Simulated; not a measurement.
**TiAu2 and its competing phases**

The calculation used an electronic-structure code, DFT PBE, scalar-relativistic, plane waves, PAW. All cells share a 420 eV cutoff and Γ-centred k meshes spaced at most about 0.3 Å⁻¹ (about 0.25 or finer for metals, 2π included). Spin is collinear in cells that carry moments; the others ran without spin or lost their moments.

Energies over the elements count from the elements' standard structures at the same level, with no fitted energy shifts.

Temperature and zero-point effects are left out. These runs have no spin–orbit coupling, which can matter for Au. Another magnetic order may lie lower.

The competitors are the elements and 5 reference phases of this chemical system (from databases or known types: Ti3Au, TiAu, TiAu2, TiAu3, TiAu4), relaxed at the same level; other known phases may be missing.

The candidate was reached from: random cell.

```
Ti Au
1.0
     3.03744    0.00000    0.00000
    -1.51872    2.63050    0.00000
     0.00000    0.00000    6.72028
Ti Au
1 2
Direct
  0.00000 0.00000 0.00000
  0.33333 0.66667 0.31849
  0.66667 0.33333 0.68151
```

Question: Where does it stand against these competitors?

Answer: Not the lowest form: another structure of the same formula lies lower. Its formation energy is -0.192 eV/atom. The lowest competing phase at this composition is this:

| phase | space group | source | share of atoms | ΔE_f (eV/atom) |
| --- | --- | --- | --- | --- |
| TiAu2 | I4/mmm (No. 139) | Materials Project | 1.0000 | -0.451 |

The candidate lies 0.26 eV/atom above this phase. The candidate matches no cell in the subsets of the Crystallography Open Database and the Materials Project at hand. The margin is far too high for a likely synthesis.
